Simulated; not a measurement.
Be: from a starting cell to a relaxed one

The start is a generated cell, Be built in the AFLOW prototype A_hP6_194_h (as in C). The structure is fully relaxed (lattice and positions, P = 0) with r2SCAN (plane waves to 500 eV, PAW, scalar-relativistic). First-step values are on the input's coarse k-mesh.

Input (later rounds restart from its end on a renewed k-mesh):
Input:
```yaml
crystal:
  lattice:
    - [4.6297291, 0, 0]
    - [-2.3148645, 4.009463, 0]
    - [0, 0, 2.6338197]
  atoms:
    - { symbol: Be, position: [0.44799, 0.89598, 0.25] }
    - { symbol: Be, position: [0.55201, 0.44799, 0.75] }
    - { symbol: Be, position: [0.10402, 0.55201, 0.25] }
    - { symbol: Be, position: [0.55201, 0.10402, 0.75] }
    - { symbol: Be, position: [0.44799, 0.55201, 0.25] }
    - { symbol: Be, position: [0.89598, 0.44799, 0.75] }
basis: { ecutwfc: 500, ecutrho_ratio: 4, xc_grid: 4, fft_grid_basis: typed }
kpoints: { mp_grid: { grid: [8, 8, 12] } }
hamiltonian:
  xc: r2scan
  dispersion: none
  pseudopotentials: { paw: { folder: ./paw }, kind: paw }
scf: { occupations: { method: fermi_dirac, width: 0.05 } }
relax: { f_tol: 0.01, max_steps: 100, cell: { stress_tol: 0.02 } }
output: { forces: true, stress: true }
```

Problem. What pressure does the first self-consistent step give?

Solution. +118 GPa (positive: the cell is compressed).

Problem. What is the largest force in the starting geometry, and on which atom (counted from 1)?

Solution. 2.08 eV/Å, on Be1, Be2, Be3, Be4, Be5, Be6 (atoms numbered as listed).

Problem. Does the structure survive the relaxation? Give the final space group.

Solution. The space group goes from P6₃/mmc (No. 194) to P6/mmm (No. 191), with 3 atoms in the primitive cell.

Problem. By how much does the energy per atom fall from start to end?

Solution. 3.15 eV/atom.

Problem. How does the volume per atom move from start to end?

Solution. +31.3 %, from 8.15 to 10.70 Å³/atom.

Problem. What band gap does the relaxed structure have at this level?

Solution. Zero (metallic).

Problem. Write out the relaxed structure.

Solution. 
```cif
data_Be3
_chemical_formula_sum 'Be3'
_space_group_name_H-M_alt 'P6/mmm'
_space_group_IT_number 191
_space_group_name_Hall '-P 6 2'
_cell_length_a 4.29724
_cell_length_b 4.29724
_cell_length_c 2.00741
_cell_angle_alpha 90.000
_cell_angle_beta 90.000
_cell_angle_gamma 120.000
loop_
_atom_site_label
_atom_site_type_symbol
_atom_site_symmetry_multiplicity
_atom_site_Wyckoff_symbol
_atom_site_fract_x
_atom_site_fract_y
_atom_site_fract_z
_atom_site_occupancy
Be1 Be 3 g 0.50000 0.50000 0.50000 1
```

Final values are on a 13×13×23 k-mesh of the relaxed cell. No spin polarisation in the result.

The run could not lower the symmetry of its start; a shaken copy of this end point relaxes with r2SCAN to P6₃/mmc (No. 194), 0.94 eV/atom lower.

The relaxed structure here is a generated cell of Be: the first start was made by placing the elements on the sites of a structure type, and the end was not matched to a known phase here, so it may be hypothetical. Known forms of Be include space group No. 194.
